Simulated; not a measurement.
Data:

TlBr:
```
TlBr
1.0
    2.13703    -5.94049     0.00000
    2.13703     5.94049     0.00000
    0.00000     0.00000     4.72798
Tl Br
2 2
Direct
  0.39412   0.60588   0.75000
  0.60588   0.39412   0.25000
  0.86150   0.13850   0.25000
  0.13850   0.86150   0.75000
```

This is the LDA-relaxed structure. Tensor components refer to the Cartesian frame of this cell.

**Question.** All from LDA (plane waves, PAW), unless another level is named. Predict the Born charges (a third of the trace).

**Answer.** Tl +2.16, Br -2.16 e.

**Question.** What about the electronic dielectric constant ε∞ (DFPT)?

**Answer.** 6.43 (xx), 6.89 (yy), 7.45 (zz).

**Question.** What about the Bader charges?

**Answer.** Tl +0.57, Br -0.57 e.

Space group Cmcm. The first step of the workflow began from a Materials Project structure, measured or hypothetical; the Crystallography Open Database copy checked does not list it. COD files the formula under space group No. 221, so this cell is another polymorph or a model. Its standing as an ambient phase is unchecked. The cell was relaxed with LDA under the symmetry of its start; its stability against distortions is not shown here. No dispersion correction was applied. Spin–orbit coupling is left out wherever it is not named.

Potentials: the later of the program's two PAW sets.
